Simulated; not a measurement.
TaRu: computed property card

TaRu:
```cif
data_RuTa
_chemical_formula_sum 'Ru1 Ta1'
_space_group_name_H-M_alt 'P 1'
_space_group_IT_number 1
_cell_length_a 3.65473
_cell_length_b 3.65473
_cell_length_c 3.65473
_cell_angle_alpha 60.000
_cell_angle_beta 60.000
_cell_angle_gamma 60.000
loop_
_space_group_symop_operation_xyz
  'x, y, z'
loop_
_atom_site_label
_atom_site_type_symbol
_atom_site_fract_x
_atom_site_fract_y
_atom_site_fract_z
_atom_site_occupancy
Ru1 Ru 0.00000 0.00000 0.00000 1
Ta1 Ta 0.50000 0.50000 0.50000 1
```

Space group Fm-3m (No. 225), rock salt; conventional cell a = 5.169 Å, b = 5.169 Å, c = 5.169 Å, α = 90.00°, β = 90.00°, γ = 90.00°.

Method: r²SCAN (plane waves, PAW). Structure relaxed to zero pressure with the same functional. Other levels are named where they apply.

### Cell and energy

```json
{
  "volume_per_atom": "17.26 Å³",
  "density": "13.57 g/cm³",
  "Formation energy from the elements (no fitted shifts)": "0.33 eV/atom"
}
```

### Electronic structure

```json
{
  "electronic_character": "metallic (no gap)",
  "Density of states at the Fermi level": "0.62 states/eV per atom (mean over ±0.08 eV)",
  "Gap with spin–orbit coupling": "none (metallic)"
}
```

### Mechanics

```json
{
 "Bulk modulus (Birch–Murnaghan fit)": "214 GPa",
 "Pressure derivative B′": "4.3",
 "Elastic constants (relaxed ions, GPa)": "C11 = 393, C12 = 125, C44 = -19.5",
 "mechanical_stability": "unstable (C has a negative eigenvalue)"
}
```

### Charges

```json
{
 "bader_charges": "Ru -1.26, Ta +1.26 e"
}
```

The start of the workflow was typed in or built on a structure type; neither database checked (COD, Materials Project) lists it. COD files the formula under space group No. 123, 221, so this cell is another polymorph or a model. Whether it is the stable phase at ambient conditions was not checked. The cell was relaxed with r²SCAN under the symmetry of its start. The run is not spin-polarised. Its formation energy is positive at this level, so it is unstable against the elements, and with a negative C44 it is not metastable either: a shear lowers its energy. As this level gives no gap, shear constants depend on the k-mesh and smearing (Fermi–Dirac, 0.1 eV here). The references are the lowest solids computed at this level, not always the standard phases. Spin–orbit coupling is left out wherever it is not named.

Potentials: the later of the program's two PAW sets.
